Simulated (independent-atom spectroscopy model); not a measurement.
# X-ray reflectivity of Rh / Al₂O₃

Model calculation of the specular X-ray reflectivity by Parratt recursion with Névot-Croce roughness and Henke factors; no beam divergence or background; θ is the grazing angle of incidence, not 2θ. Photon energy 8047.8 eV; layers from the top.

```tsv
layer	density (g/cm³)	thickness (nm)	roughness of its top (nm)
Rh	11.87	24.9	0.96
Al₂O₃	3.95	substrate	0.82
```

```tsv
θ (°)	log₁₀ R
0.09	-0.02
0.13	-0.02
0.17	-0.03
0.21	-0.04
0.25	-0.05
0.29	-0.06
0.33	-0.08
0.37	-0.10
0.41	-0.14
0.45	-0.24
0.49	-0.69
0.53	-0.85
0.57	-1.38
0.61	-1.54
0.65	-1.45
0.69	-2.09
0.73	-2.24
0.77	-1.94
0.81	-2.28
0.85	-3.20
0.89	-2.59
0.93	-2.50
0.97	-3.00
1.01	-3.85
1.05	-3.07
1.09	-3.04
1.13	-3.57
1.17	-4.55
1.21	-3.61
1.25	-3.55
1.29	-4.04
1.33	-5.54
1.37	-4.21
1.41	-4.06
1.45	-4.45
1.49	-6.33
1.53	-4.88
1.57	-4.60
1.61	-4.87
1.65	-6.05
1.69	-5.65
1.73	-5.18
1.77	-5.33
1.81	-6.10
1.85	-6.58
1.89	-5.82
1.93	-5.83
1.97	-6.35
2.01	-7.47
2.05	-6.52
2.09	-6.39
2.13	-6.73
2.17	-7.65
2.21	-7.30
2.25	-7.01
2.29	-7.20
2.33	-7.84
2.37	-8.08
2.41	-7.70
2.45	-7.76
```

The reflectivity stays below one half from 0.49° on. Away from its ends the grid shows 12 minima deeper than 0.02 in log₁₀ R, and log₁₀ R is -7.8 at 2.45°.
